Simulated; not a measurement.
Input file:

```yaml
crystal:
  lattice:
    - [6.8730941982, 0.0, 0.0]
    - [0.0, 6.8730941982, 0.0]
    - [0.0, 0.0, 6.8730941982]
  atoms:
    - { symbol: Rb, position: [0.0, 0.5, 0.5] }
    - { symbol: Rb, position: [0.5, 0.0, 0.5] }
    - { symbol: Rb, position: [0.5, 0.5, 0.0] }
    - { symbol: Na, position: [0.0, 0.0, 0.0] }
basis:
  ecutwfc: 420
kpoints:
  mp_grid: { grid: [6, 6, 6] }
hamiltonian:
  xc: pbesol
scf:
  occupations: { method: gaussian, width: 0.1 }
output:
  forces: true
  stress: true
  eigenvalues: true
```

Run as
```bash
dft run input.yaml --threads 1 --pin off --max-ram 1331MiB --backend cpu --events-out ev --progress --plain --runs-dir out
```

Method: DFT PBEsol, scalar-relativistic, plane waves, PAW.

Part of what the program printed, abridged:

```
Pseudopotentials: kind: paw
Pseudopotential: Rb, paw, valence charge 9, recommended cutoff 420 eV (normal)
Pseudopotential: Na, paw, valence charge 9, recommended cutoff 420 eV (normal)
Functional definition: PBEsol
Crystal: 4 atoms, lattice volume = 324.681 Å³
Basis set: ecut = 420 eV, 6355 PW (Γ), exchange–correlation on 96×96×96 points (8 copies of the dense FFT grid, shifted against one another)
Bands: 22, of which v1, the nominal top of the filled ones, is band 18 counted from 1 (17 counted from 0)
Symmetry: 48 space group operations
Space group: Pm-3m (ITA 221), of the structure as read, at distance tolerance 6.9e-5 Å
k-points: 20 of 216
Initial density: superposition of atomic densities (neutral atoms: chi_scale 0, normalization atom), corrected by the library's trained network
Initial wavefunctions: pseudopotential atomic-orbital guess
Functional: x = pbesol(κ = 0.804, μ = 0.12345679), c = pbesol(β = 0.046)
SCF iter   1: F=—  HF=-11126.703673 eV  |F-HF|=—  |Δ(HF+E_count)|=         —  Δρ=9.79e-4  dr2=6.99e-3  ethr=1.77e-3  ⟨swp⟩=7.2  Hψ=2057  notcnv=0
SCF iter   2: F=—  HF=-11126.702827 eV  |F-HF|=—  |Δ(HF+E_count)|=   8.46e-4  Δρ=5.85e-4  dr2=4.72e-3  ethr=1.94e-5  ⟨swp⟩=1.9  Hψ=812  notcnv=0
SCF iter   3: F=—  HF=-11126.702143 eV  |F-HF|=—  |Δ(HF+E_count)|=   6.84e-4  Δρ=2.21e-4  dr2=5.94e-4  ethr=1.31e-5  ⟨swp⟩=1.1  Hψ=442  notcnv=0
SCF iter   4: F=—  HF=-11126.702027 eV  |F-HF|=—  |Δ(HF+E_count)|=   1.16e-4  Δρ=5.47e-5  dr2=2.30e-5  ethr=1.65e-6  ⟨swp⟩=2.0  Hψ=476  notcnv=0
SCF iter   5: F=—  HF=-11126.701943 eV  |F-HF|=—  |Δ(HF+E_count)|=   8.35e-5  Δρ=2.81e-5  dr2=6.39e-6  ethr=6.38e-8  ⟨swp⟩=2.2  Hψ=796  notcnv=0
SCF iter   6: F=—  HF=-11126.701943 eV  |F-HF|=—  |Δ(HF+E_count)|=   6.89e-7  Δρ=1.43e-5  dr2=2.76e-6  ethr=1.77e-8  ⟨swp⟩=2.0  Hψ=580  notcnv=0
SCF iter   7: F=—  HF=-11126.701942 eV  |F-HF|=—  |Δ(HF+E_count)|=   7.17e-7  Δρ=7.61e-6  dr2=3.27e-7  ethr=7.66e-9  ⟨swp⟩=2.0  Hψ=646  notcnv=0
SCF iter   8: F=-11126.701942 eV  HF=-11126.701942 eV  |F-HF|=6.57e-9  |Δ(HF+E_count)|=   7.94e-8  Δρ=2.18e-6  dr2=1.59e-8  ethr=2.78e-10  ⟨swp⟩=6.3  Hψ=1930  notcnv=0
SCF 1 converged in 8 iterations: F = -11126.701942 eV  dr2 = 1.59e-8
SCF converged after 8 iterations
Free energy (F): -11126.701942 eV
Harris-Foulkes:  -11126.701942 eV  (|F-HF|=6.57e-9)
Internal energy: -11126.687757 eV  (E = F + TS)
E sigma→0 (E₀):  -11126.694849 eV
Entropy (-TS):   -0.014185 eV (-3.546 meV/atom)
Fermi energy:    1.618057 eV
--- Per-component energies (eV) ---
  E_band       = -607.045103
  E_kinetic    = 692.135910
  E_local      = -3709.017143  (includes V_loc(G=0)·N_el)
  E_nonlocal   = 640.877998
  E_hartree    = 1186.600253
  E_xc         = -420.310755
  E_vxc        = -450.671211  (∫ρ·V_xc dr)
  E_paw        = -7961.287902  (= ΣΔE_a)
  E_vpaw       = -153.570044  (= ΣTr[D̂ρ^β])
  E_aug_tail   = -0.000033  (compensation charges beyond the density's cutoff)
  E_ewald      = -1556.111792
  E_core_change = 0.425706  (= ΣΔE_core)
  E_smearing   = -0.014185  (= −TS)
--- Forces (eV/Å), atoms counted from 1 ---
  atom   1  Rb     0.00000000     0.00000000     0.00000000
  atom   2  Rb     0.00000000     0.00000000     0.00000000
  atom   3  Rb     0.00000000     0.00000000     0.00000000
  atom   4  Na     0.00000000     0.00000000     0.00000000
--- Stress (GPa, compression-positive) ---
       -0.336525       0.000000       0.000000
        0.000000      -0.336525       0.000000
        0.000000       0.000000      -0.336525
  P = ⅓ Tr σ = -0.3365 GPa (-3.365 kbar)
--- Band table (eV; the first three rows and the last of 20) ---
  k-point 0: bands = ["-51.4723", "-27.1936", "-27.1871", "-27.1871", "-23.5520", "-23.5520", "-23.5520", "-11.3313", "-11.3313", "-11.3313", "-11.2642", "-11.2642", "-11.2642", "-11.2388", "-11.2388", "-11.2388", "-0.4441", "1.9941", "2.7106", "2.7106", "3.0516", "3.0516"]
  k-point 1: bands = ["-51.4723", "-27.1932", "-27.1875", "-27.1871", "-23.5520", "-23.5520", "-23.5520", "-11.3279", "-11.3279", "-11.3257", "-11.2653", "-11.2653", "-11.2645", "-11.2454", "-11.2411", "-11.2411", "-0.3371", "1.7866", "2.3802", "2.8256", "3.0555", "3.0555"]
  k-point 2: bands = ["-51.4723", "-27.1922", "-27.1885", "-27.1871", "-23.5520", "-23.5520", "-23.5520", "-11.3200", "-11.3200", "-11.3102", "-11.2689", "-11.2689", "-11.2652", "-11.2629", "-11.2454", "-11.2454", "-0.0237", "1.1206", "2.5456", "3.0648", "3.0648", "3.1350"]
  k-point 19: bands = ["-51.4723", "-27.1892", "-27.1892", "-27.1892", "-23.5520", "-23.5520", "-23.5520", "-11.3726", "-11.3126", "-11.3126", "-11.3126", "-11.2516", "-11.2516", "-11.2332", "-11.2332", "-11.2332", "1.3248", "2.0299", "2.0299", "2.0299", "2.2794", "2.2794"]
```

The run converged.

Timing: the PBEsol single point behind this (4 atoms in its input) needed 24 s on one thread (processor not recorded). The program was a development build.
